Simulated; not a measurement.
With DFT-PBE with PAW potentials, NbN in the NiAs type structure (P6_3/mmc) relaxes to a = 2.934 Å, c = 5.861 Å. Nb has 6 nearest neighbours from 2.24 Å (octahedral); N has 6 nearest neighbours from 2.24 Å (trigonal prismatic). Against the elements it lies at -0.97 eV/atom, with no fitted shifts.

Electronic character: metallic (no gap).

An equation-of-state fit gives a bulk modulus of 303 GPa.

The workflow started from a Materials Project entry (that database holds measured and hypothetical structures alike); the Crystallography Open Database files this formula in space group No. 194, but the cells were not matched. It is not the phase usual at ambient conditions (space group No. 225). The cell was relaxed with PBE under the symmetry of its start; its stability against distortions is not shown here. The run is not spin-polarised. The references are the lowest solids computed at this level, not always the standard phases (solids in place of the gases). Spin–orbit coupling is left out wherever it is not named.

Potentials: the later of the program's two PAW sets.
